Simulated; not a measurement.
Cs in space group I4_1/amd (No. 141; Cs on 4b) at seven volumes, r²SCAN in a plane-wave PAW code, the cell scaled uniformly (relaxing the shape to a stress tolerance of 0.05 GPa left c/a unchanged). One row is withheld.

```tsv
V (Å³/atom)	P (GPa)
114.997	0.18
118.788	?
122.580	0.05
126.371	0.00
130.162	-0.05
133.953	-0.09
137.744	-0.12
```

**Question.** Fit the shown pressures and predict the withheld one.

**Answer.** P = (3/2)B₀(x^(7/2) − x^(5/2))[1 + (3/4)(B′ − 4)(x − 1)] with x = (V₀/V)^(2/3). Least squares on the six rows gives V₀ = 126.174 Å³/atom, B₀ = 1.6 GPa, B′ = 3.72. At V = 118.788, x = 1.0410 and P = 0.11 GPa. The run itself gave 0.11 GPa.

The workflow started from a Materials Project entry (that database holds measured and hypothetical structures alike); the Crystallography Open Database copy checked does not list it. It is not the phase usual at ambient conditions (space group No. 229). Symmetry was held in the r²SCAN relaxation; whether a distortion lowers the energy is not shown. Scalar-relativistic: spin–orbit coupling is off unless named, which matters more the heavier the elements.

Potentials: the later of the program's two PAW sets.
